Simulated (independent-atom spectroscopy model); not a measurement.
X-ray reflectivity of Ru / SiO₂

Model calculation of the specular X-ray reflectivity by Parratt recursion with Névot-Croce roughness and Henke factors; no beam divergence or background; θ is the grazing angle of incidence, not 2θ. Photon energy 10000 eV; layers from the top.

| layer | density (g/cm³) | thickness (nm) | roughness of its top (nm) |
| --- | --- | --- | --- |
| Ru | 11.2 | 5.46 | 0.98 |
| SiO₂ | 2.2 | substrate | 0.18 |

(θ (°), log₁₀ R): (0.100, -0.02), (0.150, -0.03), (0.200, -0.09), (0.250, -0.17), (0.300, -0.28), (0.350, -0.42), (0.400, -0.61), (0.450, -0.84), (0.500, -1.11), (0.550, -1.45), (0.600, -1.85), (0.650, -2.36), (0.700, -3.04), (0.750, -3.51), (0.800, -3.17), (0.850, -2.95), (0.900, -2.87), (0.950, -2.87), (1.000, -2.94), (1.050, -3.05), (1.100, -3.20), (1.150, -3.36), (1.200, -3.53), (1.250, -3.68), (1.300, -3.79), (1.350, -3.86), (1.400, -3.90), (1.450, -3.94), (1.500, -3.97), (1.550, -4.02), (1.600, -4.08), (1.650, -4.14), (1.700, -4.20), (1.750, -4.27), (1.800, -4.33), (1.850, -4.40), (1.900, -4.45), (1.950, -4.51), (2.000, -4.56), (2.050, -4.61), (2.100, -4.66), (2.150, -4.71), (2.200, -4.76), (2.250, -4.81), (2.300, -4.86), (2.350, -4.91), (2.400, -4.95), (2.450, -5.00), (2.500, -5.05), (2.550, -5.09), (2.600, -5.14), (2.650, -5.18), (2.700, -5.23), (2.750, -5.27), (2.800, -5.31), (2.850, -5.36), (2.900, -5.40), (2.950, -5.44), (3.000, -5.49), (3.050, -5.53)

The reflectivity stays below one half from 0.35° on. Away from its ends the grid shows 1 minimum deeper than 0.02 in log₁₀ R, and log₁₀ R is -5.5 at 3.05°.
